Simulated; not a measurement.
# BN, first-principles data

BN (NiAs type, space group No. 194), a = b = 2.4715 Å, c = 3.9858 Å, α = β = 90.00°, γ = 120.00°.

Space group P6_3/mmc (No. 194), NiAs type; conventional cell a = b = 2.471 Å, c = 3.986 Å, α = β = 90.00°, γ = 120.00°.

Method: plane-wave PAW HSE06. Structure relaxed to zero pressure with the same functional. Other levels are named where they apply.

### Cell and energy

```
Item                  Value
---------------  ----------
Volume per atom     5.27 Å³
Density          3.91 g/cm³
```

### Electronic structure

```
Property                                                                    Value
----------------------------------------  ---------------------------------------
Band gap                                                       2.68 eV (indirect)
Valence-band maximum                      on the Γ–M line, 35 % of the way from Γ
Conduction-band minimum                               at K (2 equivalent valleys)
Smallest direct gap on the standard path                                  6.71 eV
```

### Mechanics

```
Quantity                             Result
----------------------------------  -------
Bulk modulus (Birch–Murnaghan fit)  416 GPa
Pressure derivative B′                  3.8
```

### Charges

```
Quantity                                      Result
--------------------------------  ------------------
Bader charges                     B +2.14, N -2.14 e
```

A made-up cell: these elements were put on the sites of a structure type. Its sites differ from those of the usual phase in this space group: another stacking or structure type. The cell was relaxed with HSE06 under the symmetry of its start; whether a distortion lowers the energy is not shown. The hybrid was solved on a coarse mesh, the path and, where they were found, the r²SCAN edge points; its band edges are the extreme levels among these.

Potentials: the later of the program's two PAW sets.
